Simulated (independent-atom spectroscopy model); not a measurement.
Model calculation of the specular X-ray reflectivity by Parratt recursion with Névot-Croce roughness and Henke factors; no beam divergence or background; θ is the grazing angle of incidence, not 2θ. Photon energy 10000 eV (λ = 1.2398 Å).

**Question.** A film of WO₃ lies on GaAs (density 5.32 g/cm³, roughness 0.79 nm). What thickness, density and surface roughness give this curve?

| θ (°) | log₁₀ R |
| --- | --- |
| 0.07 | -0.01 |
| 0.09 | -0.02 |
| 0.11 | -0.02 |
| 0.13 | -0.02 |
| 0.15 | -0.03 |
| 0.17 | -0.03 |
| 0.19 | -0.04 |
| 0.21 | -0.05 |
| 0.23 | -0.07 |
| 0.25 | -0.11 |
| 0.27 | -0.34 |
| 0.29 | -0.70 |
| 0.31 | -1.00 |
| 0.33 | -1.24 |
| 0.35 | -1.39 |
| 0.37 | -1.51 |
| 0.39 | -1.80 |
| 0.41 | -1.73 |
| 0.43 | -2.02 |
| 0.45 | -2.08 |
| 0.47 | -2.08 |
| 0.49 | -2.39 |
| 0.51 | -2.36 |
| 0.53 | -2.38 |
| 0.55 | -2.69 |
| 0.57 | -2.64 |
| 0.59 | -2.65 |
| 0.61 | -2.94 |
| 0.63 | -2.92 |
| 0.65 | -2.89 |
| 0.67 | -3.16 |
| 0.69 | -3.20 |
| 0.71 | -3.11 |
| 0.73 | -3.35 |
| 0.75 | -3.48 |
| 0.77 | -3.35 |
| 0.79 | -3.51 |
| 0.81 | -3.74 |
| 0.83 | -3.60 |
| 0.85 | -3.68 |

**Answer.** The curve was made with thickness 51.4 nm, density 6.88 g/cm³ and roughness 0.79 nm. In a fit the fringe spacing fixes the thickness, the fringe contrast, and the critical angle where the film's is the higher one, the density, and the decay at high angle the roughness. Three successive clear minima on this grid, from 0.69° to 0.81°, give λ/(2Δsin θ) ≈ 59 nm without a refraction correction.
